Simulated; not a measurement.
Ru:
```
Ru
1.0
    2.67884     0.00000     0.00000
   -1.33942     2.31995     0.00000
    0.00000     0.00000     8.60746
Ru
4
Cartesian
  0.00000   0.00000   0.00000
  1.33942   0.77332   2.15186
  0.00000   0.00000   4.30373
  0.00000   1.54663   6.45559
```

Relaxed with PBEsol. Special points in fractions of this cell's reciprocal vectors: Γ (0.000, 0.000, 0.000); M (0.500, 0.000, 0.000); K (0.333, 0.333, 0.000); A (0.000, 0.000, 0.500); L (0.500, 0.000, 0.500); H (0.333, 0.333, 0.500).

Task: List the band energies nearest the Fermi level at these points for DFT-PBEsol with PAW potentials.

Result: In eV from the Fermi level; about four levels below and three above (degenerate sets whole), none deeper than 8.9 eV; … stands for higher levels left out; points with the same levels are listed once.

```json
[
 {"k": "Γ", "below": "-0.80 -0.80 -0.06 -0.06", "above": "0.64 0.64 1.12"},
 {"k": "M", "below": "-2.29 -1.61 -0.98 -0.93", "above": "1.54 1.67 1.69"},
 {"k": "K", "below": "-2.75 -2.75 -2.73 -1.14 -1.14", "above": "0.14 0.14 1.04"},
 {"k": "A", "below": "-0.37 -0.37 -0.37 -0.37", "above": "…"},
 {"k": "L", "below": "-0.88 -0.88 -0.30 -0.30", "above": "0.91 0.91 1.71 1.71"},
 {"k": "H", "below": "-1.12 -1.12 -0.26 -0.26", "above": "1.22 1.22 1.56 1.56"}
]
```

Space group P6_3/mmc (dhcp (α-La type)). The start of the workflow was typed in or built on a structure type. Its sites differ from those of the usual phase in this space group: another stacking or structure type. Symmetry was held in the PBEsol relaxation; of distortions, only those at the zone centre were tested. The run is not spin-polarised. Spin–orbit coupling is left out wherever it is not named.

Potentials: the earlier of the program's two PAW sets. The files were generated under PBE; for other functionals the program regenerates the frozen cores, and for LDA and PBEsol the local potential too.
